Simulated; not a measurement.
The elements of this relaxed trial crystal are hidden behind letters.

```
lattice vectors (Å)
   2.6909    1.5536    4.3353
  -2.6909    1.5536    4.3353
   0.0000   -3.1072    4.3353
fractional positions
X 0.2500 0.2500 0.2500
X 0.7500 0.7500 0.7500
Z 0.0000 0.0000 0.0000
Z 0.5000 0.5000 0.5000
Q 0.7500 0.1950 0.3050
Q 0.6950 0.2500 0.8050
Q 0.8050 0.6950 0.2500
Q 0.1950 0.3050 0.7500
Q 0.3050 0.7500 0.1950
Q 0.2500 0.8050 0.6950
```

These are results of DFT PBE, scalar-relativistic, plane waves, PAW, and for the lanthanide a 4f-in-core norm-conserving potential, in the program, not measurements. The final run on the 10-atom cell used 660 eV, a Γ-centred 6×6×6 mesh, 0.02 eV smearing and no spin polarisation.

| Property | Result |
| --- | --- |
| Space group | R-3c (No. 167) |
| Conventional cell | a = 5.382 Å, c = 13.006 Å |
| Volume per atom | 10.87 Å³ |
| Density | 6.70 g/cm³ |
| Formation energy | −3.225 eV/atom |
| Gap on the 6×6×6 mesh of the 10-atom cell | 4.43 eV |

Energies are uncorrected and count from the elements' standard states at the same level.

Q: X is a lanthanide, Z is a p-block element of period 3 and Q is a p-block element of period 2. Which elements are they?

A: X = Nd, Z = Al, Q = O, so the formula is NdAlO3. Density times volume gives a mean mass of 6.70 × 10.87/1.6605 = 43.9 u per atom, and this set has 43.8 u. Nd has 3 O at 2.40 Å, 6 O at 2.68 Å, 3 O at 2.99 Å and 8 Al at 3.25–3.29 Å; Al is surrounded by 6 O at 1.92 Å and 8 Nd at 3.25–3.29 Å; O is surrounded by 2 Al at 1.92 Å, 1 Nd at 2.40 Å, 2 Nd at 2.68 Å and 8 O at 2.68–2.74 Å. Other sets within the hints have nearly the same mass, so mass alone doesn't settle it; this one was computed.

Kohn–Sham gaps at this level usually fall short of measured ones. A later test with randomly moved atoms came back to the same energy, though modes that don't fit the test's cell weren't probed.

The lanthanide is trivalent by construction, without f bands, f moments or other valences. The reference runs of the other elements, and any phases without the lanthanide, used 420 eV, which shifts energies against them by under 10 meV/atom. The lanthanide's reference is the lowest of its hcp, dhcp and fcc cells.

Cost: of two of the runs behind this (PBE cell relaxation; inputs of 10 atoms), the shorter needed 29 s of wall time and the longer 82 s, on one thread of Arm Neoverse V1. Launch command: `dft run input.yaml --threads 1 --pin off --max-ram 2816MiB --backend cpu --events-out ev --progress --plain --runs-dir out`. The hosts were shared, so the times are rough. The program was a development build.
